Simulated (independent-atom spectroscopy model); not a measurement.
# Electron backscattering and penetration of Dy₂ReC₂

Material: Dy₂ReC₂, density 10.706 g/cm³ (from a DFT-relaxed cell). Monte Carlo simulation with 6000 electron tracks, free-atom Dirac elastic cross sections and the Joy-Luo stopping power; no straggling, secondaries or channelling.

Beam tilt 0° from the normal.

```
beam (keV)  backscatter coefficient  mean exit energy / beam energy  depth holding 99 % of tracks (nm)  median deposition depth (nm)  radius holding 90 % of exits (nm)
         3                     0.41                            0.73                                 59                            16                                 26
         5                     0.41                            0.75                                120                            33                                 54
        15                     0.44                            0.75                                600                           170                                300
```

Run: 0.81 s of CPU time on 1 thread of Intel(R) Xeon(R) Processor @ 2.60GHz (shared host), peak memory 0.87 GiB.
